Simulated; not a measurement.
## An added O started as a split pair with a Ti atom in anatase TiO2, 109 atoms, charge 0

All numbers come from an electronic-structure code (PAW, plane waves, no spin–orbit coupling) at the single k point (¼, ¼, ¼) without its symmetry partners. The atoms were relaxed with PBEsol in a fixed cell; other functionals are single points on those atoms unless said otherwise. The valence top and gap of the host come from its small cell on a dense mesh, with the band extrema sought between the mesh points, lined up by the mean potential, PBEsol gap 2.10 eV, HSE06 gap 3.65 eV, r²SCAN gap 2.54 eV.

Relaxed structure:

```
Ti O
1.0
    11.31128    0.00001   -0.00003
     0.00001   11.31128   -0.00003
    -0.00002   -0.00002    9.54839
Ti O
36 73
Direct
  0.00005 0.99821 0.00034
  0.00005 0.33185 0.00034
  0.00004 0.66503 0.99955
  0.33276 0.99829 0.99940
  0.33275 0.33171 0.99937
  0.33172 0.66500 0.00093
  0.66736 0.99830 0.99940
  0.66734 0.33172 0.99938
  0.66836 0.66504 0.00090
  0.00006 0.16501 0.24955
  0.00006 0.49888 0.24935
  0.00006 0.83114 0.24934
  0.33325 0.16503 0.24957
  0.33243 0.49799 0.25010
  0.33245 0.83203 0.25008
  0.66688 0.16503 0.24957
  0.66768 0.49800 0.25004
  0.66767 0.83204 0.25010
  0.16626 0.99847 0.74948
  0.16625 0.33154 0.74948
  0.16716 0.66500 0.74929
  0.50008 0.99812 0.75150
  0.50007 0.33193 0.75147
  0.50004 0.66500 0.75296
  0.83390 0.99847 0.74945
  0.83389 0.33154 0.74948
  0.83293 0.66501 0.74926
  0.16615 0.16502 0.49987
  0.16718 0.49741 0.49910
  0.16718 0.83265 0.49910
  0.50005 0.16505 0.49919
  0.50007 0.49337 0.49895
  0.50003 0.83673 0.49903
  0.83395 0.16503 0.49988
  0.83291 0.49739 0.49909
  0.83292 0.83262 0.49908
  0.00008 0.99819 0.20779
  0.00004 0.33185 0.20776
  0.00007 0.66502 0.20611
  0.33565 0.99861 0.20628
  0.33562 0.33139 0.20625
  0.33121 0.66500 0.20939
  0.66446 0.99863 0.20627
  0.66448 0.33141 0.20626
  0.66883 0.66503 0.20937
  0.00006 0.16501 0.45559
  0.00006 0.50053 0.45676
  0.00004 0.82949 0.45675
  0.33301 0.16495 0.45779
  0.33106 0.48071 0.45418
  0.33107 0.84928 0.45428
  0.66709 0.16500 0.45778
  0.66904 0.48077 0.45425
  0.66903 0.84931 0.45415
  0.00007 0.16501 0.04220
  0.00005 0.49816 0.04168
  0.00005 0.83189 0.04169
  0.33294 0.16500 0.04161
  0.33416 0.49823 0.04232
  0.33415 0.83178 0.04231
  0.66719 0.16502 0.04162
  0.66601 0.49824 0.04232
  0.66599 0.83180 0.04228
  0.00007 0.99880 0.79310
  0.00006 0.33123 0.79310
  0.00005 0.66502 0.79107
  0.33318 0.99775 0.79145
  0.33317 0.33229 0.79145
  0.33146 0.66498 0.79671
  0.66694 0.99778 0.79146
  0.66693 0.33232 0.79144
  0.66862 0.66500 0.79671
  0.16722 0.16503 0.29164
  0.16634 0.50020 0.29071
  0.16635 0.82984 0.29074
  0.50005 0.16505 0.29305
  0.50008 0.50706 0.29550
  0.50002 0.82298 0.29555
  0.83290 0.16503 0.29164
  0.83376 0.50022 0.29073
  0.83377 0.82981 0.29069
  0.16681 0.99797 0.95777
  0.16680 0.33204 0.95778
  0.16598 0.66502 0.95813
  0.50006 0.99871 0.95617
  0.50006 0.33130 0.95616
  0.50004 0.66502 0.95516
  0.83331 0.99799 0.95775
  0.83332 0.33203 0.95774
  0.83412 0.66502 0.95808
  0.16122 0.99935 0.54330
  0.16126 0.33068 0.54333
  0.17509 0.66501 0.54034
  0.50008 0.99850 0.54123
  0.50003 0.33154 0.54125
  0.43630 0.66496 0.54422
  0.83886 0.99935 0.54332
  0.83887 0.33067 0.54328
  0.82500 0.66503 0.54031
  0.16826 0.16500 0.70827
  0.16650 0.49855 0.70628
  0.16653 0.83148 0.70629
  0.50005 0.16502 0.70655
  0.50006 0.49870 0.70620
  0.49997 0.83134 0.70622
  0.83185 0.16502 0.70826
  0.83359 0.49854 0.70625
  0.83356 0.83148 0.70627
  0.56383 0.66504 0.54429
```

Chemical potentials μ are those of reference phases of the elements at zero temperature by the same functional (the usual solids, diamond for C, grey Sn, and the molecules H2, N2, O2, F2, Cl2, Br2 and S8).

```
functional  E(defect) − E(host) − Σ nμ + q·E_VBM (eV)  monopole (eV)  alignment (eV)  formation energy at E_F = VBM (eV)  moment (μB)             wall time, shared host
    PBEsol                                       1.13           0.00            0.00                                1.13  0 (no spin)  14 s on NVIDIA GB200 (relaxation)
     HSE06                                       1.71           0.00            0.00                                1.71  0 (no spin)               44 s on NVIDIA GB200
    r²SCAN                                       1.42           0.00            0.00                                1.42  0 (no spin)              4.9 s on NVIDIA GB200
```

HSE06 one-electron levels near the gap (the ten most localised at most), from the host's valence top:

```
level (eV)  spin  filling  atoms sharing it  element of the atom with most weight
     -0.30  both     2.00              53.8                                spread
     -0.28  both     2.00              50.3                                spread
     -0.28  both     2.00              56.7                                spread
     -0.27  both     2.00              47.9                                spread
     -0.25  both     2.00              45.4                                spread
     -0.24  both     2.00              50.9                                spread
     -0.18  both     2.00              46.2                                spread
     -0.12  both     2.00              52.2                                spread
     -0.07  both     2.00              33.2                                spread
     -0.04  both     2.00              38.9                                spread
```

r²SCAN one-electron levels near the gap (the ten most localised at most), from the host's valence top:

```
level (eV)  spin  filling  atoms sharing it  element of the atom with most weight
     -0.30  both     2.00              54.1                                spread
     -0.29  both     2.00              52.3                                spread
     -0.27  both     2.00              49.7                                spread
     -0.26  both     2.00              48.0                                spread
     -0.24  both     2.00              50.6                                spread
     -0.23  both     2.00              47.9                                spread
     -0.16  both     2.00              47.3                                spread
     -0.11  both     2.00              53.0                                spread
     -0.06  both     2.00              34.0                                spread
     -0.03  both     2.00              32.5                                     O
```

All elements are taken at their own reference at once; growth conditions shift these energies, within the limits that competing phases set.

One k point and a cell of this size can leave errors of several tenths of an eV in such numbers.
